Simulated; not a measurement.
A starting guess for CuNbSe₂:

```yaml
crystal:
  lattice:
    - [3.45000, 0.00000, 0.00000]
    - [-1.72500, 2.98779, 0.00000]
    - [0.00000, 0.00000, 12.92405]
  atoms:
    - { symbol: Se, position: [0.33333, 0.66667, 0.62070] }
    - { symbol: Nb, position: [0.00000, 0.00000, 0.75000] }
    - { symbol: Se, position: [0.33333, 0.66667, 0.87930] }
    - { symbol: Cu, position: [0.00000, 0.00000, 0.00000] }
    - { symbol: Se, position: [0.66667, 0.33333, 0.12070] }
    - { symbol: Nb, position: [0.00000, 0.00000, 0.25000] }
    - { symbol: Se, position: [0.66667, 0.33333, 0.37930] }
    - { symbol: Cu, position: [0.00000, 0.00000, 0.50000] }
```

What pressure and largest force component does the unnamed program at the r²SCAN+D4 level (PAW) find here?

7.0 GPa and 0.02 eV/Å.

Cell and atoms are relaxed under the start's symmetry. What changes?

The volume grows by 5.4 % and the energy changes by -28 meV/atom; space group P6_3/mmc. Structure at the end of this first relaxation, on an 11×11×3 k-mesh:
```yaml
crystal:
  lattice:
    - [3.57670, 0.00000, 0.00000]
    - [-1.78835, 3.09752, 0.00000]
    - [0.00000, 0.00000, 12.67646]
  atoms:
    - { symbol: Se, position: [0.33333, 0.66667, 0.62053] }
    - { symbol: Nb, position: [0.00000, 0.00000, 0.75000] }
    - { symbol: Se, position: [0.33333, 0.66667, 0.87947] }
    - { symbol: Cu, position: [0.00000, 0.00000, 0.00000] }
    - { symbol: Se, position: [0.66667, 0.33333, 0.12053] }
    - { symbol: Nb, position: [0.00000, 0.00000, 0.25000] }
    - { symbol: Se, position: [0.66667, 0.33333, 0.37947] }
    - { symbol: Cu, position: [0.00000, 0.00000, 0.50000] }
```

The cell is a constructed one: a structure type filled with these elements; neither database checked (COD, Materials Project) lists it. Its standing as an ambient phase is unchecked. The r²SCAN+D4 relaxation kept the symmetry of its start; its stability against distortions is not shown here. No spin polarisation was allowed.

Potentials: the later of the program's two PAW sets.
